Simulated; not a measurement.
CdWO₄:
```
CdWO4
1.0
    5.03552     0.00000     0.00000
    0.00000     5.89611     0.00000
   -0.10809     0.00000     5.06783
Cd W O
2 2 8
Direct
  0.50000   0.69259   0.75000
  0.50000   0.30741   0.25000
  0.00000   0.17818   0.75000
  0.00000   0.82182   0.25000
  0.79844   0.09592   0.05017
  0.20156   0.90408   0.94983
  0.20156   0.09592   0.44983
  0.79844   0.90408   0.55017
  0.75824   0.36957   0.61507
  0.24176   0.63043   0.38493
  0.24176   0.36957   0.88493
  0.75824   0.63043   0.11507
```

Relaxed with r²SCAN. Special points in fractions of this cell's reciprocal vectors: Γ (0.000, 0.000, 0.000); Z (0.000, 0.500, 0.000); D (0.000, 0.500, 0.500); B (0.000, 0.000, 0.500); A (-0.500, 0.000, 0.500); E (-0.500, 0.500, 0.500); C2 (-0.500, 0.500, 0.000); Y2 (-0.500, 0.000, 0.000).

Problem. List the band energies nearest the valence-band maximum at these points for r²SCAN with spin–orbit coupling (plane waves, PAW).

Solution. In eV from the valence-band maximum; about four levels below and three above (degenerate sets whole), none deeper than 8.9 eV; points with the same levels are listed once.

```csv
k,below,above
Γ,-0.39 -0.39 -0.26 -0.26,3.76 3.76 4.16 4.16
Z,-0.63 -0.63 -0.04 -0.04,3.42 3.42 4.16 4.16
D,-0.16 -0.16 -0.16 -0.16,3.80 3.80 3.80 3.80
B,-0.15 -0.15 -0.15 -0.15,3.89 3.89 3.89 3.89
A,-0.25 -0.25 -0.25 -0.25,3.97 3.97 3.97 3.97
E,-0.46 -0.46 -0.46 -0.46,4.00 4.00 4.00 4.00
C2,-0.61 -0.61 -0.46 -0.46,3.76 3.76 4.14 4.14
Y2,-0.28 -0.28 -0.26 -0.26,3.98 3.98 4.02 4.02
```

Space group P2/c. The first step of the workflow began from a Materials Project structure, measured or hypothetical; the Crystallography Open Database files this formula in space group No. 13, but the cells were not matched. Whether it is the stable phase at ambient conditions was not checked. The r²SCAN relaxation kept the symmetry of its start; whether a distortion lowers the energy is not shown. No spin polarisation was allowed. No Hubbard U is applied.

Potentials: the later of the program's two PAW sets.
